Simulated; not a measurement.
GaN:
```
CELL_PARAMETERS angstrom
      0.00000     2.10850     2.10850
      2.10850     0.00000     2.10850
      2.10850     2.10850     0.00000
ATOMIC_POSITIONS crystal
  Ga 0.00000 0.00000 0.00000
  N  0.50000 0.50000 0.50000
```

Relaxed with r²SCAN.

**Question.** Give charges and volumes of the independent atoms from Bader basins, r²SCAN (plane waves, PAW).

**Answer.** 

```json
[
 {"atom": "Ga1", "Bader charge (e)": "+1.76", "Bader volume (Å³)": "7.4"},
 {"atom": "N2", "Bader charge (e)": "-1.76", "Bader volume (Å³)": "11.3"}
]
```

Space group Fm-3m (rock salt). This is a known high-pressure phase of the composition, computed here at zero pressure and temperature. Symmetry was held in the r²SCAN relaxation; its stability against distortions is not shown here.

Potentials: the later of the program's two PAW sets.
